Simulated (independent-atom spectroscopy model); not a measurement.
X-ray reflectivity of Pt / Cr / PbS / GaAs

Calculated: specular X-ray reflectivity by Parratt recursion with Névot-Croce roughness and Henke factors; no beam divergence or background; θ is the grazing angle of incidence, not 2θ. Photon energy 17479.3 eV; layers from the top.

```
layer  density (g/cm³)  thickness (nm)  roughness of its top (nm)
   Pt            19.62              27                       0.94
   Cr             6.23            13.6                       0.89
  PbS             7.55            5.36                       0.56
 GaAs             5.32       substrate                       0.23
```

```
θ (°)  log₁₀ R
 0.06    -0.03
 0.07    -0.03
 0.08    -0.03
 0.09    -0.04
  0.1    -0.04
 0.11    -0.05
 0.12    -0.06
 0.13    -0.06
 0.14    -0.07
 0.15    -0.07
 0.16    -0.08
 0.17    -0.09
 0.18    -0.10
 0.19    -0.11
  0.2    -0.13
 0.21    -0.14
 0.22    -0.16
 0.23    -0.19
 0.24    -0.23
 0.25    -0.30
 0.26    -0.41
 0.27    -0.60
 0.28    -0.75
 0.29    -0.92
  0.3    -1.17
 0.31    -1.24
 0.32    -1.25
 0.33    -1.39
 0.34    -1.68
 0.35    -1.86
 0.36    -1.73
 0.37    -1.69
 0.38    -1.85
 0.39    -2.17
  0.4    -2.39
 0.41    -2.31
 0.42    -2.19
 0.43    -2.17
 0.44    -2.33
 0.45    -2.72
 0.46    -3.09
 0.47    -2.77
 0.48    -2.59
 0.49    -2.65
  0.5    -2.85
 0.51    -3.09
 0.52    -3.37
 0.53    -3.55
 0.54    -3.27
 0.55    -3.04
 0.56    -3.06
 0.57    -3.35
 0.58    -4.00
 0.59    -4.08
  0.6    -3.72
 0.61    -3.66
 0.62    -3.69
 0.63    -3.71
 0.64    -3.84
 0.65    -4.28
```

The reflectivity stays below one half from 0.26° on. Away from its ends the grid shows 5 minima deeper than 0.02 in log₁₀ R, and log₁₀ R is -4.3 at 0.65°.
